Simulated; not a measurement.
The cell below belongs to a search over invented structures; it isn't taken from experiment.

Input and command of a plane-wave DFT calculation:

```yaml
crystal:
  lattice:
    - [4.72373919, 0.0, 0.0]
    - [-2.3618696, 4.09087814, 0.0]
    - [0.0, 0.0, 5.9316366]
  atoms:
    - { symbol: Dy, position: [0.0, 0.0, 0.0] }
    - { symbol: Dy, position: [0.0, 0.0, 0.5] }
    - { symbol: Dy, position: [0.33333333, 0.66666667, 0.75] }
    - { symbol: Dy, position: [0.66666667, 0.33333333, 0.25] }
    - { symbol: Pt, position: [0.33333333, 0.66666667, 0.25] }
    - { symbol: Pt, position: [0.66666667, 0.33333333, 0.75] }
basis:
  ecutwfc: 630
kpoints:
  mp_grid: { grid: [6, 6, 4] }
hamiltonian:
  xc: pbe
  pseudopotentials:
    kind: paw
    paw: { Dy: "pseudopotentials/pbe/nc/lanthanide_3plus/Dy.nc.paw" }
scf:
  occupations: { method: gaussian, width: 0.1 }
  lower_state_search: "off"
output:
  forces: true
  stress: true
  eigenvalues: true
relax:
  adjacent_minimum: "off"
  f_tol: 0.04
  max_steps: 70
  cell: { stress_tol: 0.4 }
```

```bash
dft run input.yaml --threads 1 --pin off --max-ram 2560MiB --backend cpu --events-out ev --progress --plain --runs-dir out
```

Processor: AMD EPYC (Zen 3), 1 thread, on a host shared with other jobs.

Q: How long does it run, and how much memory does it take?

A: About 5.2 min, peak memory 0.57 GiB. It solves 48 bands at 21 k points (after reduction by symmetry) with about 5169 plane waves (on the last cell), in 57 SCF iterations over 9 ionic steps.

With its 4f electrons in the core of a norm-conserving potential, the lanthanide is trivalent by construction, without f bands, f moments or other valences.
